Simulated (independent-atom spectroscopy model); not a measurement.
**Cs₂ZnBr₄: microprobe k-ratios**

Material: Cs₂ZnBr₄, density 3.995 g/cm³ (from a DFT-relaxed cell). Simulated microprobe data: single-scattering Monte Carlo (8000 tracks, Dirac elastic cross sections, Joy-Luo stopping), k-ratios against notional pure-element standards, absorption on the way out, no fluorescence or Coster-Kronig feeding. H to Be give no line.

Beam 25 keV at normal incidence, take-off angle 52.5°.

| line | mass share (%) | k-ratio | k / mass fraction | escaping fraction | mean depth (nm) |
| --- | --- | --- | --- | --- | --- |
| Cs Lα | 40.8 | 0.378 | 0.93 | 0.83 | 950 |
| Zn Kα | 10.0 | 0.104 | 1.04 | 0.94 | 820 |
| Br Lα | 49.1 | 0.270 | 0.55 | 0.33 | 1100 |

Run: 1.1 s of CPU time on 1 thread of Intel(R) Xeon(R) Processor @ 2.60GHz (shared host), peak memory 0.87 GiB. The time includes the standards where they had not yet been cached.
